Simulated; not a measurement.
The pattern below was simulated from one relaxed polymorph of SiS$_{2}$. Method: PBE (plane waves to 420 eV, PAW, scalar-relativistic).

Simulated powder pattern, Mo Kα, λ = 0.71073 Å (kinematic, ideal powder, no thermal factors, no anomalous dispersion; the 22 strongest lines at most, above 1 %, up to 2θ = 45°):

```tsv
2θ (°)	d (Å)	I/Imax (%)
8.60	4.742	79
11.09	3.679	14
12.21	3.341	52
14.00	2.915	100
14.08	2.899	50
16.45	2.483	11
18.02	2.269	8.4
18.62	2.196	17
19.86	2.061	22
20.08	2.038	25
22.80	1.798	8.4
23.38	1.754	47
24.43	1.680	18
24.57	1.670	32
26.16	1.570	11
26.94	1.526	14
27.35	1.503	33
28.39	1.449	12
36.96	1.121	14
37.22	1.114	8.6
39.71	1.046	12
39.95	1.040	7.5
```

Q: Which polymorph is it?
(A) Ibam (No. 72), oI12; a = 6.3936 Å, b = 11.1147 Å, c = 5.5925 Å, α = β = γ = 90.00°
(B) P4₁2₁2 (No. 92), tP12; a = b = 5.830 Å, c = 8.153 Å, α = β = γ = 90.00°
(C) P4₂/mnm (No. 136), tP6, rutile type; a = 5.747 Å, b = 5.747 Å, c = 3.305 Å, α = 90.00°, β = 90.00°, γ = 90.00°
(D) P3₁21 (No. 152), hP9; a = b = 5.822 Å, c = 6.854 Å, α = β = 90.00°, γ = 120.00°

A: B, P4₁2₁2 (No. 92), tP12; a = b = 5.830 Å, c = 8.153 Å, α = β = γ = 90.00°. Strongest lines: 8.60° (101), 12.21° (102), 14.00° (200), 14.08° (112). It lies 0.118 eV/atom above Ibam, oI12, the lowest among the structures calculated here.

Each run could gain symmetry but not lose that of its start, so entries can be saddle points. All of these are generated cells (placed on structure types, drawn at random, substituted or restacked) that were not matched to a known phase here.

No spin polarisation in the result.
